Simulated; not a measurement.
SiO2 in space group P6_422 (No. 181; Si on 3c, O on 6j) at seven volumes, r²SCAN (plane waves, PAW), shape and atoms relaxed at each. One row is withheld.

```json
[
 {"V (Å³/atom)": "12.419", "P (GPa)": "14.91", "gap on the k-mesh (eV)": "6.51"},
 {"V (Å³/atom)": "12.829", "P (GPa)": "9.56", "gap on the k-mesh (eV)": "6.48"},
 {"V (Å³/atom)": "13.238", "P (GPa)": "4.56", "gap on the k-mesh (eV)": "6.40"},
 {"V (Å³/atom)": "13.648", "P (GPa)": "0.00", "gap on the k-mesh (eV)": "6.29"},
 {"V (Å³/atom)": "14.057", "P (GPa)": "?", "gap on the k-mesh (eV)": "?"},
 {"V (Å³/atom)": "14.467", "P (GPa)": "-7.83", "gap on the k-mesh (eV)": "6.01"},
 {"V (Å³/atom)": "14.876", "P (GPa)": "-11.15", "gap on the k-mesh (eV)": "5.84"}
]
```

Problem. Fit the shown pressures and predict the withheld one.

Solution. P = (3/2)B₀(x^(7/2) − x^(5/2))[1 + (3/4)(B′ − 4)(x − 1)] with x = (V₀/V)^(2/3). Least squares on the six rows gives V₀ = 13.651 Å³/atom, B₀ = 143 GPa, B′ = 2.18. At V = 14.057, x = 0.9807 and P = -4.06 GPa. The run itself gave -4.11 GPa.

Problem. Do the same for the gap.

Solution. A parabola in y = ln(V/V₀) gives E_g = 6.29 + (-3.9)y + (-17)y² eV; at y = 0.0293 that is 6.17 eV. The run gave 6.16 eV.

This is β-quartz, a high-temperature phase that distorts to α-quartz on cooling, computed here at zero temperature and the pressures listed; B₀ is that of the undistorted structure. Symmetry was held in the r²SCAN relaxation; whether a distortion lowers the energy is not shown.

Potentials: the later of the program's two PAW sets.
